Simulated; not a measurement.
SrTe:
```cif
data_Sr4Te4
_chemical_formula_sum 'Sr4 Te4'
_space_group_name_H-M_alt 'Fm-3m'
_space_group_IT_number 225
_space_group_name_Hall '-F 4 2 3'
_cell_length_a 6.70603
_cell_length_b 6.70603
_cell_length_c 6.70603
_cell_angle_alpha 90.000
_cell_angle_beta 90.000
_cell_angle_gamma 90.000
loop_
_atom_site_label
_atom_site_type_symbol
_atom_site_symmetry_multiplicity
_atom_site_Wyckoff_symbol
_atom_site_fract_x
_atom_site_fract_y
_atom_site_fract_z
_atom_site_occupancy
Sr1 Sr 4 a 0.00000 0.00000 0.00000 1
Te1 Te 4 b 0.50000 0.50000 0.50000 1
```
(The calculation used a cell of 2 atoms; values per cell refer to that cell.)

Relaxed with r²SCAN.

Q: Decompose the optical modes at the zone centre into irreducible representations, and say which are infrared and Raman allowed.

A: Point group m-3m: Γ_opt = T1u. Infrared: T1u. Raman: none.

Q: Assign frequencies (DFPT, r²SCAN (plane waves, PAW); without the LO–TO term).

A: T1u 117 cm⁻¹.

The cell was relaxed with r²SCAN under the symmetry of its start; of distortions, only those at the zone centre were tested. Spin–orbit coupling is left out wherever it is not named.

Potentials: the later of the program's two PAW sets.
